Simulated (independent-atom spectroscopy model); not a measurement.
Model calculation of the specular X-ray reflectivity by Parratt recursion with Névot-Croce roughness and Henke factors; no beam divergence or background; θ is the grazing angle of incidence, not 2θ. Photon energy 17479.3 eV (λ = 0.7093 Å).

Question: A film of TiSi₂ lies on Si (density 2.33 g/cm³, roughness 0.93 nm). What thickness, density and surface roughness give this curve?

(θ (°), log₁₀ R): (0.080, -0.01), (0.110, -0.07), (0.140, -0.45), (0.170, -1.64), (0.200, -1.77), (0.230, -1.83), (0.260, -2.39), (0.290, -2.82), (0.320, -2.63), (0.350, -2.77), (0.380, -3.21), (0.410, -3.40), (0.440, -3.29), (0.470, -3.41), (0.500, -3.73), (0.530, -3.87), (0.560, -3.82), (0.590, -3.91), (0.620, -4.13), (0.650, -4.26), (0.680, -4.26), (0.710, -4.34), (0.740, -4.50), (0.770, -4.61), (0.800, -4.65), (0.830, -4.72), (0.860, -4.84), (0.890, -4.93), (0.920, -5.00), (0.950, -5.07), (0.980, -5.16), (1.010, -5.25), (1.040, -5.32), (1.070, -5.39), (1.100, -5.47), (1.130, -5.56), (1.160, -5.63), (1.190, -5.70), (1.220, -5.78), (1.250, -5.86), (1.280, -5.93), (1.310, -6.01), (1.340, -6.08), (1.370, -6.16), (1.400, -6.24), (1.430, -6.31), (1.460, -6.39), (1.490, -6.46), (1.520, -6.54), (1.550, -6.61)

Answer: The curve was made with thickness 16.2 nm, density 3.8 g/cm³ and roughness 0.33 nm. In a fit the fringe spacing fixes the thickness, the fringe contrast, and the critical angle where the film's is the higher one, the density, and the decay at high angle the roughness. Three successive clear minima on this grid, from 0.29° to 0.53°, give λ/(2Δsin θ) ≈ 17 nm without a refraction correction.
